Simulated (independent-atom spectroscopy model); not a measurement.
Calculated with the Sherman equation for a thick sample under monochromatic light: primary fluorescence only, ideal detector. Only a fixed set of main lines is modelled (Kα, Kβ; from Sc Lℓ, Lη, Lα, Lβ1-4,6,15, Lγ1-3; from Gd Mα and Mβ, which are rough), and Siegbahn partners within 80 eV are merged at their weighted mean. Lines under 1 keV or 0.3 % are left out. Conditions: 17.479 keV photons, incidence 60°, take-off 40° from the surface.

Q: Which composition gives this spectrum?

| energy (keV) | relative intensity |
| --- | --- |
| 2.307 | 6.6 |
| 2.464 | 0.48 |
| 2.503 | 2.8 |
| 2.660 | 0.94 |
| 2.838 | 100.0 |
| 2.990 | 41.7 |
| 3.062 | 23.4 |
| 3.087 | 0.85 |
| 3.172 | 10.6 |
| 3.329 | 1.6 |
| 3.553 | 1.5 |

A. Pd₁₆S₇
B. Pd₄S
C. PdS
D. PdS₂

A: B. Assignments: 2.307 S Kα1,2, 2.464 S Kβ1,3, 2.503 Pd Lℓ, 2.660 Pd Lη, 2.838 Pd Lα1,2, 2.990 Pd Lβ1, 3.062 Pd Lβ3,4, 3.087 Pd Lβ6, 3.172 Pd Lβ2,15, 3.329 Pd Lγ1, 3.553 Pd Lγ2,3. In a thick sample the intensity ratios also depend on absorption in the matrix, so the composition follows only by matching a full calculation.
